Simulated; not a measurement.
MgCu₃H:
```
CELL_PARAMETERS angstrom
      3.77983     0.00000     0.00000
      0.00000     3.77983     0.00000
      0.00000     0.00000     3.77983
ATOMIC_POSITIONS crystal
  Mg 0.00000 0.00000 0.00000
  Cu 0.50000 0.50000 0.00000
  Cu 0.50000 0.00000 0.50000
  Cu 0.00000 0.50000 0.50000
  H  0.50000 0.50000 0.50000
```

Relaxed with PBEsol. Special points in fractions of this cell's reciprocal vectors: Γ (0.000, 0.000, 0.000); X (0.000, 0.500, 0.000); M (0.500, 0.500, 0.000); R (0.500, 0.500, 0.500).

### Question
List the band energies nearest the Fermi level at these points for PBEsol (plane waves, PAW).

### Answer
In eV from the Fermi level; about four levels below and three above (degenerate sets whole), none deeper than 8.9 eV; points with the same levels are listed once.

| k | below | above |
|---|---|---|
| Γ | -2.43 -2.37 -2.37 -2.37 | 0.21 0.21 0.21 |
| X | -3.07 -3.07 -2.98 -2.77 -2.37 | 2.92 3.17 3.17 |
| M | -2.91 -1.85 -1.42 -1.42 | 4.32 6.23 6.23 |
| R | -2.46 -2.46 -2.46 -1.69 -1.69 -1.69 | 0.97 0.97 0.97 |

Space group Pm-3m (anti-perovskite). The start of the workflow was typed in or built on a structure type; neither database checked (COD, Materials Project) lists it. Whether it is the stable phase at ambient conditions was not checked. The cell was relaxed with PBEsol under the symmetry of its start; whether a distortion lowers the energy is not shown. The run is not spin-polarised.

Potentials: the earlier of the program's two PAW sets. The files were generated under PBE; for other functionals the program regenerates the frozen cores, and for LDA and PBEsol the local potential too.
